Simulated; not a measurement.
Input:

SrTe:
```
CELL_PARAMETERS angstrom
      0.00000     3.35931     3.35931
      3.35931     0.00000     3.35931
      3.35931     3.35931     0.00000
ATOMIC_POSITIONS crystal
  Sr 0.00000 0.00000 0.00000
  Te 0.50000 0.50000 0.50000
```

This is the PBE-relaxed structure.

Problem. All from the unnamed program at the PBE level (PAW), unless another level is named. Give the band gap.

Solution. 1.78 eV (indirect).

Problem. Next, the conduction-band minimum?

Solution. at X (3 equivalent valleys).

Problem. Give the valence-band maximum.

Solution. at Γ.

Space group Fm-3m (rock salt). The cell was relaxed with PBE under the symmetry of its start. Scalar-relativistic: spin–orbit coupling is off unless named, which matters more the heavier the elements.

Potentials: the later of the program's two PAW sets.
